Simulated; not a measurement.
Sr2ZnWO6, all-electron reference calculation

Cell: Sr2ZnWO6, its published cell sheared and its atoms displaced.

PBE on LAPW, all electrons: scalar-relativistic, point nucleus. Sampling: 2×2×2 (shift 0.5, 0.5, 0.5 mesh steps) mesh with 0.15 eV Fermi–Dirac smearing (a coarse mesh, not converged over the zone). In metals such a mesh can move stress, forces and moments by their own size. Spin-restricted.

Extended XYZ with forces in eV/Å (energy in eV, pressure in GPa):

```xyz
10
Lattice="-0.0091 4.0174 3.9160 3.8887 -0.0481 3.9550 3.9022 4.0698 -0.0616" Properties=species:S:1:pos:R:3:forces:R:3 pbc="T T T" free_energy=-673473.7804 pressure=6.27
Zn    8.3173    7.3810    8.3335    3.3712   -0.5082   -0.4524
W     4.4301    3.3973    4.4191   -0.5132   -0.0149    0.0865
O     6.6801    7.3587    8.3417  -13.2069   -0.0873    0.0105
O     8.3249    5.5008    8.3098    0.3855   -7.7848    0.3234
O    10.0773    7.3751    8.3172    9.4216   -0.2312   -0.1863
O     8.3269    9.1919    8.3187    0.1294    8.4462   -0.2572
O     8.3495    7.3868    6.5341    0.2956    0.2384   -8.9800
O     8.3391    7.3666   10.1063    0.1968   -0.3881    9.4203
Sr    6.4229    5.3468    6.3644   -0.0522    0.1641    0.0436
Sr   10.2544    9.3512   10.2773   -0.0278    0.1660   -0.0085
```

Stress tensor (GPa, compression positive):
```
13.00 -0.34 -0.33
-0.34  1.23  2.05
-0.33  2.05  4.58
```
